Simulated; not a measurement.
Ag₂S:
```
Ag2S
1.0
    4.17426     0.00000     0.00000
    0.00000     7.21144     0.00000
   -1.58084     0.00000     3.86371
Ag S
4 2
Cartesian
  3.55908   5.40858   0.41183
 -0.96565   1.80286   3.45189
  1.29671   3.60572   1.93186
  1.29671   0.00000   1.93186
 -0.00936   5.40858   2.80744
  2.60278   1.80286   1.05627
```

Tensor components refer to the Cartesian frame of this cell.

Question: Give the high-frequency dielectric tensor and the Born effective charge tensors of the independent atoms from DFPT, PBEsol in a plane-wave PAW code.

Answer: 
ε∞:
```
11.1  0.00  0.60
0.00  9.06  0.00
0.60  0.00  11.6
```
Z* of atom 1 (Ag), rows: field, columns: displacement, in e:
```
1.11  0.00  0.13
0.00  0.50  0.00
0.13  0.00  1.22
```
Z* of atom 3 (Ag), rows: field, columns: displacement, in e:
```
 0.72  -0.02  -0.07
-0.16   0.98   0.11
-0.07   0.01   0.66
```
Z* of atom 5 (S), rows: field, columns: displacement, in e:
```
-1.83   0.00  -0.05
 0.00  -1.48   0.00
-0.05   0.00  -1.88
```

Space group Cmcm within a small tolerance (strictly P2₁/m). The first step of the workflow began from a Materials Project structure, measured or hypothetical; the Crystallography Open Database copy checked does not list it. COD files the formula under space group No. 4, 14, so this cell is another polymorph or a model. Its standing as an ambient phase is unchecked. The PBEsol relaxation kept the symmetry of its start; whether a distortion lowers the energy is not shown. The run is not spin-polarised. Spin–orbit coupling is left out wherever it is not named.

Potentials: the later of the program's two PAW sets.
